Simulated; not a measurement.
TiAl$_{2}$:
```
TiAl2
1.0
    0.00000     4.05662     4.63996
    2.58628     0.00000     4.63996
    2.58628     4.05662     0.00000
Al Ti
4 2
Direct
  0.08384   0.41616   0.08384
  0.41616   0.08384   0.41616
  0.16616   0.83384   0.16616
  0.83384   0.16616   0.83384
  0.75000   0.75000   0.75000
  0.50000   0.50000   0.50000
```

This is the PBEsol-relaxed structure.

### Question
All from plane-wave PAW PBEsol, unless another level is named. Give the highest zone-centre frequency.

### Answer
327 cm⁻¹.

### Question
Predict the bulk modulus (Birch–Murnaghan fit).

### Answer
102 GPa.

Space group Fddd. The start of the workflow was typed in or built on a structure type; neither database checked (COD, Materials Project) lists it. COD files the formula under space group No. 65. Whether it is the stable phase at ambient conditions was not checked. The cell was relaxed with PBEsol under the symmetry of its start. At this level the phase is dynamically unstable (imaginary phonons). No spin polarisation was allowed. As this level gives no gap, phonon frequencies hold no LO–TO term and depend on the k-mesh and smearing (Fermi–Dirac, 0.1 eV here).

Potentials: the earlier of the program's two PAW sets. The files were generated under PBE; for other functionals the program regenerates the frozen cores, and for LDA and PBEsol the local potential too.
